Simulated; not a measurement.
Y2Zn3N4: field gradients at two levels of theory

Cell: a Materials Project structure (computed, not necessarily an observed phase).

```cif
data_Y2Zn3N4
_symmetry_space_group_name_H-M 'C2/c'
_symmetry_Int_Tables_number 15
_cell_length_a 11.6055
_cell_length_b 7.1792
_cell_length_c 6.3457
_cell_angle_alpha 90.000
_cell_angle_beta 91.715
_cell_angle_gamma 90.000
loop_
_atom_site_label
_atom_site_type_symbol
_atom_site_symmetry_multiplicity
_atom_site_Wyckoff_symbol
_atom_site_fract_x
_atom_site_fract_y
_atom_site_fract_z
Y Y 8 f 0.3581 0.8720 0.6416
Zn5 Zn 8 f 0.1524 0.9159 0.0300
Zn9 Zn 4 e 0.5000 0.2391 0.7500
N11 N 8 f 0.2334 0.9206 0.3319
N15 N 8 f 0.4506 0.8015 0.9758
```

One atom of each set is listed; the run and its k-mesh use a cell of 18 atoms with edges of 6.82, 6.82, 6.35 Å.

First run. The numbers come from a DFT calculation (PBE, plane waves and PAW, scalar-relativistic, 420 eV cutoff, Γ-centred 5×5×5 k-points, Fermi–Dirac smearing 0.02 eV).

```
site  V_zz (10²¹ V/m²)     η
   Y             -4.74  0.75
 Zn5             15.13  0.53
 Zn9             -20.3  0.02
 N11             -3.54  0.82
 N15             -2.91  0.60
```

Second run. The same atoms and settings, except that the functional is r2SCAN and the cutoff is 500 eV.

Task: Given the first result, estimate the second.

Result: 

```
site   V_zz     η  change of V_zz
   Y  -5.06  0.76           -0.32
 Zn5  15.68  0.53           +0.55
 Zn9  -21.2  0.03           -0.86
 N11  -3.61  0.83           -0.07
 N15  -2.94  0.65           -0.03
```

The largest change of V_zz is on Zn9, from -20.3 to -21.2. In per cent, |V_zz| changes by +7 on Y, +4 on Zn, +1 to +2 on N (all sites that start above 0.5).

Without spin–orbit coupling (the program notes it for Y) the gradients can shift by some per cent, and by up to a factor of two, as the program warns.
For the second run: At this cell the principal stresses reach 6 GPa in size with r2SCAN, which can matter for small gradients. The largest force is 0.4 eV/Å, so the atoms aren't at the calculated equilibrium and relaxing them would move these values. With these PAW files V_zz is typically within 2 to 3 % of all-electron values, but misses above 10 % occur on Zn.

Time and hardware: of two timed runs behind this (inputs of 18 atoms), the shorter took 3.9 min of wall time and the longer 6.6 min, on one thread of Arm Neoverse N1. Launch command: `dft run input.yaml --threads 1 --pin off --max-ram 2560MiB --backend cpu --events-out ev --progress --plain --runs-dir out`. The hosts were shared with other jobs. The program was a development build.
